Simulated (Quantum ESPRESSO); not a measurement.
```
CaClHO
1.0
    3.86984     0.00000     0.00000
   -1.93492     3.35138     0.00000
    0.00000     0.00000     9.80983
Ca H Cl O
2 2 2 2
Direct
  0.33333   0.66667   0.00007
  0.66667   0.33333   0.50007
  0.00000   0.00000   0.16694
  0.00000   0.00000   0.66694
  0.33333   0.66667   0.31667
  0.66667   0.33333   0.81667
  0.00000   0.00000   0.06812
  0.00000   0.00000   0.56812
```
The geometry is a computed Materials Project entry, not a measured one. It is CaHClO in P6₃mc; whether this form has been observed was not checked. Stability against distortions was not tested. Forces on the atoms reach 0.34 eV/Å at this level.

A lattice sum over point charges, one formal value an element (Ca +2, H +1, Cl -1, O -2), with no Sternheimer factor, costs far less than a self-consistent run. Taken along the main axis of each site's self-consistent tensor, it gives:

| site | V along that axis, point charges (a.u.) |
|---|---|
| Ca (atoms 1, 2) | 0.027 |
| H (atoms 3, 4) | -0.643 |
| Cl (atoms 5, 6) | 0.008 |
| O (atoms 7, 8) | 0.275 |

Problem. How do the values of a PBE PAW density (pw.x of a modified build of Quantum ESPRESSO, JTH datasets) with the all-electron reconstruction of Petrilli and co-workers compare?

Solution. 
```tsv
site	Vzz, PAW (a.u.)	PAW over point charges
Ca	0.398	15
H	0.442	-0.7
Cl	0.183	24
O	1.175	4.3
```
Along that axis the sign differs on H.  Cores are frozen. Against all-electron runs on small test molecules, this scheme's |Vzz| missed by −3 to +1 % on H, −3 to −9 % on Cl, −2 to +6 % on O. Ca had no test against all-electron runs.
